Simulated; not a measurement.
One crystal and one scan (scan of one atom of the cell) at two levels, r2SCAN (plane waves to 500 eV, PAW, scalar-relativistic) and PBE (plane waves to 420 eV, PAW, scalar-relativistic), each from its own relaxed cell and on its own mesh. The cell shown is that of r2SCAN.

Starting cell, TaC (rock salt):

```yaml
crystal:
  lattice:
    - [0.00000, 4.46231, 4.46231]
    - [2.23115, 0.00000, 2.23115]
    - [2.23115, 2.23115, 0.00000]
  atoms:
    - { symbol: C, position: [0.00000, 0.00000, 0.00000] }
    - { symbol: C, position: [0.50000, 0.00000, 0.00000] }
    - { symbol: Ta, position: [0.25000, 0.50000, 0.50000] }
    - { symbol: Ta, position: [0.75000, 0.50000, 0.50000] }
```

Scan: atom 1 (C, nearest neighbour Ta at 2.231 Å; its periodic images, 3.2 Å or more away, move with it) is displaced along Cartesian [110], direction (0.707, 0.707, 0.000) in Cartesian axes, by s. The other atoms stay.

Energies are smeared free energies. Spin-orbit coupling is left out, though Ta is heavy. TaC is run without spin polarisation. TaC was relaxed with its symmetry unable to fall. With partly filled bands, energies and forces of such displacements shift with the k mesh and the smearing. Percentages come from the unrounded values. Both scans cover s from -0.220 to 0.220 Å.

Results of r2SCAN:

```
Property                                                                                                                   Value
----------------------------------------------------------------  --------------------------------------------------------------
Lattice constant a (Å)                                                                                                     4.462
Energy at s = 0.220 Å (meV/cell)                                                                                             348
Force along the line at s = -0.220 Å (eV/Å)                                                                                3.156
Force constant k = d²E/ds² at s = 0 (finite differences) (eV/Å²)                                                           14.51
Symmetry of the curve                                                                              even: the same for both signs
Shape of the curve                                                a single well with its minimum at or next to zero displacement
```

**Question.** Estimate the PBE values.

**Answer.** 
```
quantity                                                            PBE     r2SCAN − PBE
----------------------------------------------------------------  -----  ---------------
Lattice constant a (Å)                                            4.476  -0.014 (-0.3 %)
Energy at s = 0.220 Å (meV/cell)                                    342      +6 (+1.8 %)
Force along the line at s = -0.220 Å (eV/Å)                       3.095  +0.061 (+2.0 %)
Force constant k = d²E/ds² at s = 0 (finite differences) (eV/Å²)  14.27   +0.24 (+1.7 %)
```

r2SCAN gives the higher value for: energy at s = 0.220 Å; force along the line at s = -0.220 Å; force constant k = d²E/ds² at s = 0. r2SCAN gives the lower value for: lattice constant a. Both give the same symmetry of the curve: even: the same for both signs.

(For displaced atoms, the force is minus the slope of the energy, and its curvature is a force constant, which sets phonon frequencies.)
